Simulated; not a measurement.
## Ag: stiffness from a series of strains

```xyz
2
Lattice="2.9300 0.0000 0.0000 -1.4650 2.5375 0.0000 0.0000 0.0000 4.7900" Properties=species:S:1:pos:R:3 pbc="T T T"
Ag    0.0000    1.6916    1.1975
Ag    1.4650    0.8458    3.5925
```

Atoms are numbered in the order listed.

The cell comes from COD entry 1509145, which wasn't checked; take it as a given geometry.

Theory: DFT, LDA, all-electron LAPW, scalar-relativistic.

The runs use a Γ-centred 14×14×8 k mesh, Fermi–Dirac smearing of 0.05 eV, basis error target 0.25 meV/atom, no spin polarisation.

The strain is applied along the Cartesian axes of the cell as listed (the other components stay zero). Fractional coordinates are held (clamped ions).

σ is the change of stress from the unstrained cell, whose pressure is -10.60 GPa (positive in compression); in σ tension is positive, so slopes are stress–strain coefficients at that pressure. In a metal the k mesh adds noise.

Only quantities that a quadratic follows smoothly over the whole series are listed; rougher ones are left out.

```tsv
εzz	σzz (GPa)	σxx (GPa)
-0.0200	-2.76	-1.08
-0.0100	-1.30	-0.51
0.0000	0.00	0.00
0.0200	2.06	0.92
```

Q: Fit the series and read off the stiffness at zero strain.

A: Least-squares fits y = p0 + p1 x + p2 x² to the rows give σzz (GPa): p1 = 121, p2 = -870; σxx (GPa): p1 = 49.9, p2 = -210. So C33 = 121 GPa and C13 = 50 GPa, for these axes.

Q: One run, at εzz = 0.0100, is withheld. Predict its row.

A: The fits give 1.12, 0.48; the run gave 1.13, 0.47.

Timing: 5 timed runs behind this (inputs of 2 atoms) took 32 to 54 s of wall time each (median 36 s), on one thread of Arm Neoverse V2 or Intel Xeon Platinum 8488C (Sapphire Rapids). Launch command: `dft run input.yaml --threads 1 --pin off --max-ram 3072MiB --backend cpu --events-out ev --progress --plain --runs-dir out`. The hosts were shared, so the times are rough. The program was a development build.
